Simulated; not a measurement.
CaO in space group P6_3/mmc (No. 194; Ca on 2d, O on 2c) at seven volumes, the unnamed program at the r²SCAN level (PAW), shape and atoms relaxed at each. One row is withheld.

```json
[
 {"V (Å³/atom)": "14.899", "P (GPa)": "10.79", "gap on the k-mesh (eV)": "4.00"},
 {"V (Å³/atom)": "15.391", "P (GPa)": "6.61", "gap on the k-mesh (eV)": "3.87"},
 {"V (Å³/atom)": "15.882", "P (GPa)": "?", "gap on the k-mesh (eV)": "?"},
 {"V (Å³/atom)": "16.373", "P (GPa)": "0.00", "gap on the k-mesh (eV)": "3.63"},
 {"V (Å³/atom)": "16.864", "P (GPa)": "-2.60", "gap on the k-mesh (eV)": "3.52"},
 {"V (Å³/atom)": "17.355", "P (GPa)": "-4.82", "gap on the k-mesh (eV)": "3.41"},
 {"V (Å³/atom)": "17.847", "P (GPa)": "-6.71", "gap on the k-mesh (eV)": "3.30"}
]
```

### Question
Fit the shown pressures and predict the withheld one.

### Answer
P = (3/2)B₀(x^(7/2) − x^(5/2))[1 + (3/4)(B′ − 4)(x − 1)] with x = (V₀/V)^(2/3). Least squares on the six rows gives V₀ = 16.373 Å³/atom, B₀ = 93.6 GPa, B′ = 4.26. At V = 15.882, x = 1.0205 and P = 3.04 GPa. The run itself gave 3.05 GPa.

### Question
Do the same for the gap.

### Answer
A parabola in y = ln(V/V₀) gives E_g = 3.63 + (-3.9)y + (0)y² eV; at y = -0.0304 that is 3.75 eV. The run gave 3.75 eV.

The start of the workflow was typed in or built on a structure type; the Crystallography Open Database copy checked does not list it. It is not the phase usual at ambient conditions (space group No. 225). The r²SCAN relaxation kept the symmetry of its start; its stability against distortions is not shown here.

Potentials: the earlier of the program's two PAW sets. The files were generated under PBE; for other functionals the program regenerates the frozen cores, and for LDA and PBEsol the local potential too.
